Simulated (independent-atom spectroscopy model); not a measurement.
## Electron backscattering and penetration of CaCu₅

Material: CaCu₅, density 6.708 g/cm³ (from a DFT-relaxed cell). Monte Carlo simulation with 6000 electron tracks, free-atom Dirac elastic cross sections and the Joy-Luo stopping power; no straggling, secondaries or channelling.

Beam tilt 60° from the normal.

| beam (keV) | backscatter coefficient | mean exit energy / beam energy | depth holding 99 % of tracks (nm) | median deposition depth (nm) | radius holding 90 % of exits (nm) |
| --- | --- | --- | --- | --- | --- |
| 3 | 0.47 | 0.74 | 57 | 14 | 36 |
| 20 | 0.50 | 0.79 | 1200 | 330 | 740 |
| 30 | 0.50 | 0.79 | 2300 | 650 | 1500 |

Run: 1.3 s of CPU time on 1 thread of Intel(R) Xeon(R) Processor @ 2.60GHz (shared host), peak memory 0.87 GiB.
